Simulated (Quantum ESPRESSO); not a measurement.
Field gradients of SiO$_{2}$ from the PAW reconstruction of the field gradient on a scalar-relativistic PBE ground state (a modified build of Quantum ESPRESSO, JTH datasets), 22.5 Ha, k-mesh 5×5×5 through Γ:

```
CELL_PARAMETERS angstrom
      3.97557     2.29530     2.61654
     -3.97557     2.29530     2.61654
      0.00000    -4.59059     2.61654
ATOMIC_POSITIONS crystal
  Si 0.71567 0.28433 0.50000
  Si 0.50000 0.71567 0.28433
  Si 0.28433 0.50000 0.71567
  O  0.30949 0.69051 0.50000
  O  0.50000 0.30949 0.69051
  O  0.69051 0.50000 0.30949
  O  0.00000 0.33352 0.66648
  O  0.66648 0.00000 0.33351
  O  0.33352 0.66648 0.00000
```
The geometry is a computed Materials Project entry, not a measured one. It is SiO2 in R32; whether this form has been observed was not checked. Stability against distortions was not tested. Forces on the atoms reach 0.26 eV/Å at this level.

Vzz is the sum of three terms, each taken along its main axis: the smooth valence density, the ions (nucleus and frozen core) with the augmentation charges of all other spheres, and the all-electron minus smooth density in the atom's own sphere. The split hangs on the datasets.  Cores are frozen. Against all-electron runs on small test molecules, this scheme's |Vzz| missed by −6 % on Si, −2 to +6 % on O.

```json
[
 {"site": "Si (atoms 1, 2, 3)", "smooth valence density": "0.127", "ions and other spheres": "-0.108", "own sphere": "…", "Vzz (a.u.)": "…"},
 {"site": "O1 (atoms 4, 5, 6)", "smooth valence density": "-0.311", "ions and other spheres": "0.533", "own sphere": "…", "Vzz (a.u.)": "…"},
 {"site": "O2 (atoms 7, 8, 9)", "smooth valence density": "-0.473", "ions and other spheres": "0.720", "own sphere": "…", "Vzz (a.u.)": "…"}
]
```

Task: What belongs in the gaps?

Result: 
- Si (atoms 1, 2, 3), own sphere: 0.125
- Si (atoms 1, 2, 3), Vzz (a.u.): 0.144
- O1 (atoms 4, 5, 6), own sphere: 0.651
- O1 (atoms 4, 5, 6), Vzz (a.u.): 0.873
- O2 (atoms 7, 8, 9), own sphere: 0.693
- O2 (atoms 7, 8, 9), Vzz (a.u.): 0.940
